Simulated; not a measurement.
Cu (fcc (Cu type)), relaxed and computed with several functionals (plane waves, PAW).

```
functional  a (Å)  B₀ by P(V) fit (GPa)
----------  -----  --------------------
r²SCAN      3.579                   163
PBEsol      3.563                   168
PBE           [?]                   [?]
LDA         3.518                   188
```

### Question
Fill in the missing entries.

### Answer

- PBE, a (Å): 3.628
- PBE, B₀ by P(V) fit (GPa): 141

All cells were relaxed under the symmetry of their starts (and spin orders); stability against distortions was not tested throughout. Rows with no word on spin ran without spin polarisation.

Potentials: the earlier of the program's two PAW sets. The files were generated under PBE; for other functionals the program regenerates the frozen cores, and for LDA and PBEsol the local potential too.

The program is a plane-wave DFT code.
